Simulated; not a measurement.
TiCrP:
```yaml
crystal:
  lattice:
    - [6.37762, 0.00000, 0.00000]
    - [-3.18881, 5.52318, 0.00000]
    - [0.00000, 0.00000, 3.23679]
  atoms:
    - { symbol: Cr, position: [0.25335, 0.00000, 0.00000] }
    - { symbol: Cr, position: [0.74665, 0.74665, 0.00000] }
    - { symbol: Cr, position: [0.00000, 0.25335, 0.00000] }
    - { symbol: P, position: [0.33333, 0.66667, 0.00000] }
    - { symbol: P, position: [0.66667, 0.33333, 0.00000] }
    - { symbol: Ti, position: [0.59488, 0.00000, 0.50000] }
    - { symbol: Ti, position: [0.40512, 0.40512, 0.50000] }
    - { symbol: Ti, position: [0.00000, 0.59488, 0.50000] }
    - { symbol: P, position: [0.00000, 0.00000, 0.50000] }
```
The run is spin-polarised; directions of the spins, atom by atom: ↑ ↑ ↑ 0 0 ↓ ↓ ↓ 0.

Relaxed with r²SCAN. Special points in fractions of this cell's reciprocal vectors: Γ (0.000, 0.000, 0.000); M (0.500, 0.000, 0.000); K (0.333, 0.333, 0.000); A (0.000, 0.000, 0.500); L (0.500, 0.000, 0.500); H (0.333, 0.333, 0.500).

Question: List the band energies nearest the Fermi level at these points for r²SCAN in a plane-wave PAW code.

Answer: In eV from the Fermi level; about four levels below and three above (degenerate sets whole), none deeper than 8.9 eV; points with the same levels are listed once.

| k | below | above |
|---|---|---|
| Γ ↑ | -1.15 -1.15 -0.83 -0.83 -0.73 | 0.17 0.56 0.56 |
| M ↑ | -0.71 -0.52 -0.48 -0.29 | 0.17 0.27 1.05 |
| K ↑ | -1.27 -1.27 -0.70 -0.64 -0.64 | 0.03 0.03 0.06 0.06 |
| A ↑ | -0.75 -0.63 -0.63 -0.59 | 0.83 1.07 1.07 |
| L ↑ | -0.95 -0.87 -0.83 -0.80 | 0.88 1.04 1.16 1.16 |
| H ↑ | -0.92 -0.92 -0.86 -0.86 | 0.89 0.97 1.16 1.16 |
| Γ ↓ | -0.65 -0.65 -0.34 -0.34 | 0.47 0.81 0.81 |
| M ↓ | -0.55 -0.50 -0.38 -0.25 | 0.20 0.26 0.46 |
| K ↓ | -0.91 -0.91 -0.34 -0.34 -0.22 | 0.39 0.39 0.57 |
| A ↓ | -0.35 -0.34 -0.34 -0.20 | 1.15 1.37 1.37 |
| L ↓ | -0.47 -0.44 -0.38 -0.36 | 1.15 1.18 1.46 |
| H ↓ | -0.44 -0.44 -0.42 -0.42 | 1.10 1.19 1.47 1.47 |

Space group P-62m. The workflow started from an entry of the Crystallography Open Database (COD). Its standing as an ambient phase is unchecked. Symmetry was held in the r²SCAN relaxation; whether a distortion lowers the energy is not shown. Spin order of the final state: ferrimagnetic, chosen from 3 collinear starts compared on coarse meshes (ties went to the first, and starts can fall back to one state), not a proven ground state. Other orbital occupations within this spin state were not tried.

Potentials: the later of the program's two PAW sets.
